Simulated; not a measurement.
**Computed properties of NiGe**

NiGe:
```
NiGe
1.0
    2.93539     0.00000     0.00000
    0.00000     2.93539     0.00000
    0.00000     0.00000     2.93539
Ni Ge
1 1
Direct
  0.00000   0.00000   0.00000
  0.50000   0.50000   0.50000
```

Space group Pm-3m (No. 221), CsCl type; conventional cell a = b = c = 2.935 Å, α = β = γ = 90.00°.

Method: plane-wave PAW r²SCAN. Structure relaxed to zero pressure with the same functional. Other levels are named where they apply.

**Cell and energy**

Volume per atom: 12.65 Å³
Density: 8.62 g/cm³
Formation energy from the elements (no fitted shifts): 0.039 eV/atom

**Electronic structure**

- Electronic character = metallic (no gap)
- Density of states at the Fermi level = 0.46 states/eV per atom (mean over ±0.08 eV)

**Magnetism**

- Magnetic order = non-magnetic (starting moments vanished)

**Mechanics**

* **Bulk modulus (Birch–Murnaghan fit)**: 151 GPa
* **Pressure derivative B′**: 5.1
* **Elastic constants (relaxed ions, GPa)**: C11 = 172, C12 = 141, C44 = 9.6
* **Mechanical stability**: stable (all eigenvalues of C positive)
* **Hill bulk and shear moduli**: 151 and 11.6 GPa
* **Young's modulus**: 34.0 GPa
* **Poisson's ratio**: 0.46
* **Debye temperature from the elastic constants**: 169 K

The cell is a constructed one: a structure type filled with these elements; neither database checked (COD, Materials Project) lists it. COD files the formula under space group No. 62, so this cell is another polymorph or a model. Its standing as an ambient phase is unchecked. Symmetry was held in the r²SCAN relaxation; whether a distortion lowers the energy is not shown. The workflow began spin-polarised and lost its moments. As this level gives no gap, shear constants depend on the k-mesh and smearing (Fermi–Dirac, 0.1 eV here). The references are the lowest solids computed at this level, not always the standard phases. Spin–orbit coupling is left out wherever it is not named.

Potentials: the later of the program's two PAW sets.
